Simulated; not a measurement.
Values for one crystal, relaxed and computed with plane-wave PAW HSE06; other levels are named.

```yaml
volume_per_atom: 31.41 Å³
band_gap: 0.86 eV (indirect)
Gap with spin–orbit coupling: 0.76 eV (at the special points and the edges found without it)
valence_band_maximum: at A
conduction_band_minimum: at Γ
smallest_direct_gap_on_the_standard_path: 0.94 eV
```

Task: Pick the material that matches.
(A) ZnS, zinc blende
(B) VO2, rutile
(C) CdTe, P6_422 (Cd on 3c, Te on 3d)
(D) BeTe, zinc blende

Result: C, CdTe, P6_422 (Cd on 3c, Te on 3d)

The workflow started from a Materials Project entry (that database holds measured and hypothetical structures alike); the Crystallography Open Database copy checked does not list it. It is not the phase usual at ambient conditions (space group No. 216). The HSE06 relaxation kept the symmetry of its start; whether a distortion lowers the energy is not shown. The hybrid was solved on a coarse mesh, the path and, where they were found, the r²SCAN edge points; its band edges are the extreme levels among these. Point labels and valley counts follow the cell and symmetry of the run, lower than the named group. Spin–orbit coupling is left out wherever it is not named.

Potentials: the earlier of the program's two PAW sets. The files were generated under PBE; for other functionals the program regenerates the frozen cores, and for LDA and PBEsol the local potential too.
